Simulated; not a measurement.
An input:

Input:
```yaml
crystal:
  lattice:
    - [3.2438954229, 0.0, 0.0]
    - [-1.6219477114, 2.8092958434, 0.0]
    - [0.0, 0.0, 14.4009937548]
  atoms:
    - { symbol: Zr, position: [0.6666666667, 0.3333333333, 0.5887381682] }
    - { symbol: Zr, position: [0.3333333333, 0.6666666667, 0.4112618318] }
    - { symbol: Zr, position: [0.3333333333, 0.6666666667, 0.0887381682] }
    - { symbol: Zr, position: [0.6666666667, 0.3333333333, 0.9112618318] }
    - { symbol: Al, position: [0.6666666667, 0.3333333333, 0.25] }
    - { symbol: Al, position: [0.3333333333, 0.6666666667, 0.75] }
    - { symbol: N, position: [0.0, 0.0, 0.5] }
    - { symbol: N, position: [0.0, 0.0, 0.0] }
kpoints:
  mp_grid: { grid: [14, 14, 3] }
hamiltonian:
  xc: r2scan
  pseudopotentials: { kind: paw }
scf:
  occupations: { method: gaussian, width: 0.05 }
relax:
  f_tol: 0.002
  max_steps: 60
  cell: { stress_tol: 0.015 }
output: { eigenvalues: true }
```

### Question
How many symmetry operations and irreducible k-points will the run report?

### Answer
24 operations, 48 of 588 k-points.

### Question
With a cutoff of 500 eV, how many plane waves at Γ?

### Answer
3287.

It took around 100 core-seconds (rough) on shared server cores.

Space group P6_3/mmc. The first step of the workflow began from a Materials Project structure, measured or hypothetical; the Crystallography Open Database copy checked does not list it. Whether it is the stable phase at ambient conditions was not checked. Symmetry was held in the r²SCAN relaxation; its stability against distortions is not shown here. No spin polarisation was allowed.

Potentials: the later of the program's two PAW sets.

The program is a plane-wave DFT code.
